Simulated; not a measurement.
MnF$_{2}$ (rutile, P4_2/mnm) under volume change, r²SCAN (plane waves, PAW), shape and atoms relaxed at each volume.

```
V (Å³/atom)  E − E(relaxed) (meV/atom)     P (GPa)  gap on the k-mesh (eV)
-----------  -------------------------  ----------  ----------------------
11.835                            37.7       11.26                    2.81
12.225                      (withheld)  (withheld)              (withheld)
12.615                             3.7        3.15                    2.94
13.005                             0.0        0.00                    3.00
13.395                      (withheld)  (withheld)              (withheld)
13.785                            12.5       -4.85                    3.00
14.176                            26.6       -6.64                    2.99
```

Problem. Some entries are withheld; supply them.

Solution. 
- 12.225, E − E(relaxed) (meV/atom): 15.8
- 12.225, P (GPa): 6.87
- 12.225, gap on the k-mesh (eV): 2.88
- 13.395, E − E(relaxed) (meV/atom): 3.3
- 13.395, P (GPa): -2.65
- 13.395, gap on the k-mesh (eV): 3.00

Problem. What does a third-order Birch–Murnaghan fit give for V₀, B₀ and B′?

Solution. V₀ = 13.01 Å³/atom, B₀ = 95.2 GPa, B′ = 4.8.

The r²SCAN relaxation kept the symmetry of its start, as lowered by the spin order. Magnetic state: antiferromagnetic, chosen from 5 collinear starts compared on coarse meshes (ties went to the first, and starts can fall back to one state), not a proven ground state. Other orbital occupations within this spin state were not tried. No Hubbard U is applied.

Potentials: the later of the program's two PAW sets.
